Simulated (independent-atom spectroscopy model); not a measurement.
Calculated thin-foil intensities (RBEB ionisation, xraylib yields and rates) for an ideal detector. Only a fixed set of main lines is modelled (Kα, Kβ; from Sc Lℓ, Lη, Lα, Lβ1-4,6,15, Lγ1-3; from Gd Mα and Mβ, which are rough), and Siegbahn partners within 80 eV are merged at their weighted mean. Lines under 0.5 % are left out. Conditions: 80 keV beam, spectrum up to 20 keV.

**Question.** Every element of the compound shows at least one peak. Which elements are present, and in what ratio?

```
energy (keV)  relative intensity
       2.133                 3.8
       2.249                 1.1
       2.424               100.0
       2.537                36.0
       2.609                0.66
       2.610                 8.1
       2.675                 4.4
       2.791                 1.6
       3.004                 1.3
       3.086                55.7
       3.240                33.2
      11.372                 1.2
      13.127                 2.0
      13.291                17.3
      16.022                 4.0
      16.104                0.78
      16.708                 5.5
      16.931                0.70
      18.251                 9.7
      18.367                18.4
      19.571                 1.2
```

In this model the signal per atom, relative to the largest, is 0.598 for the peak at 2.424, 1.00 for the peak at 3.086.

**Answer.** PaTc₃. Assignments: 2.133 Tc Lℓ, 2.249 Tc Lη, 2.424 Tc Lα1,2, 2.537 Tc Lβ1, 2.609 Tc Lβ6, 2.610 Tc Lβ3,4, 2.675 Tc Lβ2,15, 2.791 Tc Lγ1, 3.004 Tc Lγ2,3, 3.086 Pa Mα1,2, 3.240 Pa Mβ, 11.372 Pa Lℓ, 13.127 Pa Lα2, 13.291 Pa Lα1, 16.022 Pa Lβ2,15, 16.104 Pa Lβ4, 16.708 Pa Lβ1, 16.931 Pa Lβ3, 18.251 Tc Kα2, 18.367 Tc Kα1, 19.571 Pa Lγ1. Intensity over signal per atom gives Tc 100.0/0.598 ≈ 170, Pa 55.7/1.00 ≈ 56, in the ratio 3 : 1.
